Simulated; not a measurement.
## Energy landscape near a NbW structure

Level of theory: DFT PBEsol, scalar-relativistic, plane waves, PAW.

Cutoff 420 eV; k points 14×14×8 on the computed 2-atom cell (Γ-centred); Gaussian smearing, width 0.10 eV; no spin polarisation.

Reference cell:

```yaml
crystal:
  lattice:
    - [1.61743, -2.27363, 0.00000]
    - [1.61743, 2.27363, 0.00000]
    - [0.00000, 0.00000, 4.59849]
  atoms:
    - { symbol: Nb, position: [0.00000, 0.00000, 0.00000] }
    - { symbol: W, position: [0.50000, 0.50000, 0.50000] }
```

Each variant moves atoms of this cell by the vectors given, if any (Å), and then applies a symmetric strain (tensor components, Cartesian axes). The reference cell isn't relaxed at this level. Energies are per atom at zero smearing, counted from the lowest variant. Pressure is positive in compression.

1. strain (xx yy zz yz xz xy, %) -0.97 -4.76 0.46 -2.70 -0.69 0.56; moves: Nb1 (0.050, 0.129, 0.057); W2 (-0.050, -0.129, -0.057)
2. strain (xx yy zz yz xz xy, %) 4.53 3.23 2.72 -2.00 1.54 -0.94; moves: Nb1 (-0.020, -0.026, -0.248); W2 (0.020, 0.026, 0.248)
3. strain (xx yy zz yz xz xy, %) 2.06 0.92 2.79 -0.47 0.20 0.17; moves: Nb1 (-0.032, -0.047, 0.019); W2 (0.032, 0.047, -0.019)
4. strain (xx yy zz yz xz xy, %) 0.31 0.33 0.87 0.00 -1.00 0.00; moves: Nb1 (0.000, 0.150, 0.000); W2 (0.000, -0.150, 0.000)
5. strain (xx yy zz yz xz xy, %) 2.90 2.20 -0.45 -0.80 0.17 0.41; moves: Nb1 (-0.052, 0.239, -0.053); W2 (0.052, -0.239, 0.053)
6. no strain; moves: W2 (0.000, 0.000, 0.090)
7. strain (xx yy zz yz xz xy, %) -3.13 -1.30 -3.52 -3.00 2.62 -0.46; moves: Nb1 (-0.058, 0.014, 0.010); W2 (0.058, -0.014, -0.010)
8. strain (xx yy zz yz xz xy, %) 4.80 5.74 2.27 0.00 -0.54 0.00; moves: Nb1 (0.018, 0.000, 0.024); W2 (-0.018, 0.000, -0.024)
9. strain (xx yy zz yz xz xy, %) 3.02 3.14 1.58 0.40 -0.69 0.01; moves: Nb1 (0.050, -0.033, -0.005); W2 (-0.050, 0.033, 0.005)
10. strain (xx yy zz yz xz xy, %) 0.18 1.12 3.65 1.01 0.07 -0.25; moves: Nb1 (0.043, -0.080, -0.041); W2 (-0.043, 0.080, 0.041)
11. no strain; moves: Nb1 (-0.031, 0.000, -0.033)
12. strain (xx yy zz yz xz xy, %) -0.73 -1.47 -4.10 0.00 0.02 0.00; moves: Nb1 (0.000, -0.100, 0.000); W2 (0.000, 0.100, 0.000)

```
result  ΔE (meV/atom) P (GPa) largest force (eV/Å)
     A          126.7    -8.17                  1.44
     B           77.8    10.78                  1.38
     C          370.3   -10.45                  1.98
     D           94.9   -17.50                  0.64
     E          264.0   -27.74                  0.31
     F          180.5    11.32                  2.40
     G           16.7    -5.91                  0.94
     H          117.7   -15.05                  1.05
     I           96.6    16.54                  1.16
     J          138.8   -20.71                  0.67
     K          623.7    -4.35                  3.80
     L            0.0    -6.64                  0.41
```

(1) Which variant gave which result?

Spin–orbit coupling is left out, which can shift energies with elements as heavy as these.

Answers

(1) A is 4, B is 12, C is 5, D is 3, E is 8, F is 1, G is 6, H is 10, I is 7, J is 9, K is 2, L is 11.

Run times: 12 timed runs behind this (PBEsol single point; inputs of 2 atoms) took 22 to 66 s of wall time each (median 62 s), on one thread (processor not recorded). The program was a development build.
